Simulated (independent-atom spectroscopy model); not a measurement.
Simulated without chemical shifts from Dirac-Slater cross sections, dipole angular factors and TPP-2M paths; analyser transmission is flat. The TPP-2M gap parameter is set to 0, which shortens the paths if the solid is an insulator. At this photon energy non-dipole terms are ignored and TPP-2M is extrapolated. Listed are full shells bound by more than 14 eV, with kinetic energy above 150 eV and area above 1 % of the strongest (a doublet is listed only if both partners pass the cuts on binding and kinetic energy, and then whole if its stronger partner passes 1 %); Auger lines and the 2s levels of N, O and F are left out, and shallow levels are bands in real solids. Conditions: photon energy 5414.7 eV, 45° between source and analyser; density 8.088 g/cm³.

Q: Which composition gives this spectrum?

| binding energy (eV) | relative intensity |
| --- | --- |
| 16.8 | 2.0 |
| 19.3 | 1.2 |
| 34.3 | 1.3 |
| 50.9 | 4.5 |
| 55.7 | 2.5 |
| 63.9 | 4.4 |
| 87.1 | 3.3 |
| 102.5 | 6.7 |
| 105.3 | 4.8 |
| 109.8 | 1.9 |
| 196.0 | 12.8 |
| 205.8 | 7.2 |
| 274.7 | 7.0 |
| 335.2 | 9.2 |
| 340.5 | 6.5 |
| 405.2 | 6.1 |
| 411.9 | 4.3 |
| 532.3 | 26.4 |
| 559.9 | 14.6 |
| 618.4 | 15.4 |
| 652.6 | 8.5 |
| 671.6 | 15.6 |
| 772.0 | 8.6 |
| 836.0 | 33.3 |
| 853.0 | 23.7 |
| 1128.0 | 52.7 |
| 1209.0 | 29.0 |
| 1362.0 | 23.9 |
| 3173.0 | 100.0 |
| 3330.0 | 53.0 |
| 3538.0 | 51.5 |
| 3604.0 | 35.3 |
| 3727.0 | 26.6 |
| 4018.0 | 15.6 |

In this model the signal per atom, relative to the largest, is 0.511 for the peak at 1128.0, 0.971 for the peak at 3173.0, 1.00 for the peak at 3538.0.

A. LaCdPd
B. La₄CdPd
C. LaCd₂Pd
D. La₂CdPd₂

A: D. Assignments: 16.8 La 5p3/2, 19.3 La 5p1/2, 34.3 La 5s, 50.9 Pd 4p3/2, 55.7 Pd 4p1/2, 63.9 Cd 4p, 87.1 Pd 4s, 102.5 La 4d5/2, 105.3 La 4d3/2, 109.8 Cd 4s, 196.0 La 4p3/2, 205.8 La 4p1/2, 274.7 La 4s, 335.2 Pd 3d5/2, 340.5 Pd 3d3/2, 405.2 Cd 3d5/2, 411.9 Cd 3d3/2, 532.3 Pd 3p3/2, 559.9 Pd 3p1/2, 618.4 Cd 3p3/2, 652.6 Cd 3p1/2, 671.6 Pd 3s, 772.0 Cd 3s, 836.0 La 3d5/2, 853.0 La 3d3/2, 1128.0 La 3p3/2, 1209.0 La 3p1/2, 1362.0 La 3s, 3173.0 Pd 2p3/2, 3330.0 Pd 2p1/2, 3538.0 Cd 2p3/2, 3604.0 Pd 2s, 3727.0 Cd 2p1/2, 4018.0 Cd 2s. Intensity over signal per atom gives La 52.7/0.511 ≈ 100, Pd 100.0/0.971 ≈ 100, Cd 51.5/1.00 ≈ 52, in the ratio 2 : 2 : 1.
